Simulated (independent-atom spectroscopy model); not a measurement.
Simulated for a thin foil from relativistic binary-encounter-Bethe cross sections with tabulated yields, Coster-Kronig feeding and branching; no absorption or detector response. Only a fixed set of main lines is modelled (Kα, Kβ; from Sc Lℓ, Lη, Lα, Lβ1-4,6,15, Lγ1-3; from Gd Mα and Mβ, which are rough), and Siegbahn partners within 80 eV are merged at their weighted mean. Lines under 0.5 % are left out. Conditions: 200 keV beam, spectrum up to 20 keV.

Problem. Which composition gives this spectrum?

| energy (keV) | relative intensity |
| --- | --- |
| 1.204 | 0.62 |
| 1.293 | 4.3 |
| 1.339 | 1.6 |
| 1.379 | 14.0 |
| 1.419 | 6.0 |
| 1.481 | 100.0 |
| 1.487 | 11.3 |
| 1.490 | 0.82 |
| 1.523 | 0.50 |
| 1.526 | 43.0 |
| 1.598 | 5.8 |
| 11.208 | 10.6 |
| 11.908 | 70.2 |
| 12.494 | 1.6 |
| 13.290 | 10.7 |
| 13.469 | 0.81 |

In this model the signal per atom, relative to the largest, is 0.979 for the peak at 1.379, 1.00 for the peak at 1.481, 0.789 for the peak at 1.487.

A. Al₂SeBr₇
B. Al₂Se₃Br₇
C. Al₂Se₃Br₅
D. AlSeBr₇

Solution. D. Assignments: 1.204 Se Lℓ, 1.293 Br Lℓ, 1.339 Br Lη, 1.379 Se Lα1,2, 1.419 Se Lβ1, 1.481 Br Lα1,2, 1.487 Al Kα1,2, 1.490 Se Lβ3,4, 1.523 Br Lβ6, 1.526 Br Lβ1, 1.598 Br Lβ3,4, 11.208 Se Kα1,2, 11.908 Br Kα1,2, 12.494 Se Kβ1,3, 13.290 Br Kβ1,3, 13.469 Br Kβ2. Intensity over signal per atom gives Se 14.0/0.979 ≈ 14, Br 100.0/1.00 ≈ 100, Al 11.3/0.789 ≈ 14, in the ratio 1 : 7 : 1.
